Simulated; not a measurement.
Crystals of one structure type (CsCl type) and one family of elements, relaxed and computed with DFT-r²SCAN with PAW potentials.

```tsv
crystal	V (Å³/atom)	B₀ by P(V) fit (GPa)
RbCl	30.41	20.6
CsCl	35.49	?
CsBr	40.41	15.4
CsI	49.01	12.1
```

Task: Fit a straight line to ln B₀ against ln V and predict the withheld value.

Result: Least squares on the 3 shown rows: ln B₀ = -1.11 × ln V + (6.823), with a scatter of 1 %. For CsCl this gives 17.5. The run itself gave 18.3, outside the scatter, though three rows and two fitted parameters make that scatter a poor error bar. The three caesium halides fall more steeply with volume than this line; RbCl, the one row with another cation, flattens it.

Not the usual ambient phase: RbCl, CsCl type. All cells were relaxed under the symmetry of their starts (and spin orders); stability against distortions was not tested throughout. Scalar-relativistic: spin–orbit coupling is off unless named, which matters more the heavier the elements.

Potentials: the later of the program's two PAW sets.
